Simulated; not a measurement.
PbS, in the lowest among the structures calculated here: Fm-3m (No. 225), cF8, rock salt type; a = b = c = 5.903 Å, α = β = γ = 90.00°; S 4a (0.000, 0.000, 0.000); Pb 4b (0.500, 0.500, 0.500). Calculation: PBEsol (plane waves to 420 eV, PAW, scalar-relativistic). Element references, the lowest calculated here: S (Fddd), Pb (Fm-3m).

Question: What is the computed formation energy of this Fm-3m form of PbS from the elements (PBEsol)?

Answer: -0.54 eV/atom.

Question: Is it stable against the other phases calculated?

Answer: Yes: the most favourable decomposition, PbS → 0.5 Pb + 0.5 PbS2 (Pb Fm-3m, PbS2 I4/mcm), costs 0.29 eV/atom.

Hull of the energies calculated here, no anion corrections, zero temperature, no zero-point energy; an uncalculated phase could lie lower. Values are rounded to 0.01 eV/atom. Spin-orbit coupling is missing from these energies, which matters for elements this heavy. The compounds carry no spin polarisation.
